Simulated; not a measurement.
```cif
data_In2P2
_chemical_formula_sum 'In2 P2'
_space_group_name_H-M_alt 'P63/mmc'
_space_group_IT_number 194
_space_group_name_Hall '-P 6c 2c'
_cell_length_a 3.88415
_cell_length_b 3.88415
_cell_length_c 6.61377
_cell_angle_alpha 90.000
_cell_angle_beta 90.000
_cell_angle_gamma 120.000
loop_
_atom_site_label
_atom_site_type_symbol
_atom_site_symmetry_multiplicity
_atom_site_Wyckoff_symbol
_atom_site_fract_x
_atom_site_fract_y
_atom_site_fract_z
_atom_site_occupancy
In1 In 2 a 0.00000 0.00000 0.00000 1
P1 P 2 c 0.33333 0.66667 0.25000 1
```

Task: Do the factor-group analysis of the Γ-point phonons.

Result: Point group 6/mmm, 4 atoms in the primitive cell, 12 modes. Γ = B1g + E2g + 2A2u + B2u + 2E1u + E2u. Acoustic: A2u + E1u. IR active: A2u + E1u. Raman active: E2g. Silent: B1g + B2u + E2u. (Labels as in phonopy's character tables, standard setting.)

Cell and atoms are relaxed ones (PBE, not spin-polarised, no dispersion term). This is a model phase: the elements were set into a structure type, and it need not exist. Analysis: spglib and pymatgen, 0.01 Å.
